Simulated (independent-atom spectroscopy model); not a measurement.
# X-ray reflectivity of Au / SnO₂ / ZnO / SiO₂

Model calculation of the specular X-ray reflectivity by Parratt recursion with Névot-Croce roughness and Henke factors; no beam divergence or background; θ is the grazing angle of incidence, not 2θ. Photon energy 8047.8 eV; layers from the top.

```tsv
layer	density (g/cm³)	thickness (nm)	roughness of its top (nm)
Au	17.52	16.6	0.44
SnO₂	6.23	3.89	0.27
ZnO	4.88	3.07	0.51
SiO₂	2.2	substrate	0.46
```

```
θ (°)  log₁₀ R
 0.09    -0.02
 0.13    -0.02
 0.17    -0.03
 0.21    -0.04
 0.25    -0.05
 0.29    -0.06
 0.33    -0.07
 0.37    -0.09
 0.41    -0.11
 0.45    -0.15
 0.49    -0.21
 0.53    -0.36
 0.57    -0.77
 0.61    -1.10
 0.65    -0.99
 0.69    -1.20
 0.73    -1.79
 0.77    -1.92
 0.81    -1.62
 0.85    -1.64
 0.89    -1.89
 0.93    -2.35
 0.97    -2.62
 1.01    -2.36
 1.05    -2.17
 1.09    -2.18
 1.13    -2.42
 1.17    -3.06
 1.21    -3.39
 1.25    -2.69
 1.29    -2.48
 1.33    -2.58
 1.37    -2.97
 1.41    -3.91
 1.45    -3.56
 1.49    -3.10
 1.53    -3.00
 1.57    -3.10
 1.61    -3.36
 1.65    -3.82
```

The reflectivity stays below one half from 0.53° on. Away from its ends the grid shows 5 minima deeper than 0.02 in log₁₀ R, and log₁₀ R is -3.8 at 1.65°.
